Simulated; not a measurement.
An input:

Input:
```yaml
crystal:
  lattice:
    - [3.2316360353, 0.0, 0.0]
    - [-1.6158180176, 2.7986789024, 0.0]
    - [0.0, 0.0, 5.1710182079]
  atoms:
    - { symbol: Zr, position: [0.3333333333, 0.6666666667, 0.75] }
    - { symbol: Zr, position: [0.6666666667, 0.3333333333, 0.25] }
kpoints:
  mp_grid: { grid: [15, 15, 8] }
  band_path:
    path:
      - [[0.0, 0.0, 0.0], [0.5, 0.0, 0.0], [0.3333333333, 0.3333333333, 0.0], [0.0, 0.0, 0.0], [0.0, 0.0, 0.5], [0.5, 0.0, 0.5], [0.3333333333, 0.3333333333, 0.5], [0.0, 0.0, 0.5]]  # Γ-M-K-Γ-A-L-H-A
      - [[0.5, 0.0, 0.5], [0.5, 0.0, 0.0]]  # L-M
      - [[0.3333333333, 0.3333333333, 0.5], [0.3333333333, 0.3333333333, 0.0]]  # H-K
    npoints: 12
basis: { xc_grid: 2 }
hamiltonian:
  xc: pbe
  pseudopotentials: { kind: paw }
scf:
  n_extra_bands: 8
  convergence: { dr2_threshold: 0.0000000001 }
  occupations: { method: gaussian, width: 0.1 }
checkpoint: { write: metal.run }
output:
  forces: true
  stress: true
  eigenvalues: true
  cutoff_correction: 700 eV
  dos:
    e_range: [-15.0, 12.0]
    de: 0.05
    nscf_kmesh: { grid: [22, 22, 12] }
    projected: { site_lists: { cell: [Zr] } }
```

Problem. How many symmetry operations and irreducible k-points will the run report?

Solution. 24 operations, 135 of 1800 k-points.

Problem. With a cutoff of 420 eV, how many plane waves at Γ?

Solution. 941.

It took roughly 29 core-seconds on shared server cores.

Space group P6_3/mmc (hcp (Mg type)). Symmetry was held in the PBE relaxation. No spin polarisation was allowed.

Potentials: the later of the program's two PAW sets.

The program is a plane-wave DFT code.
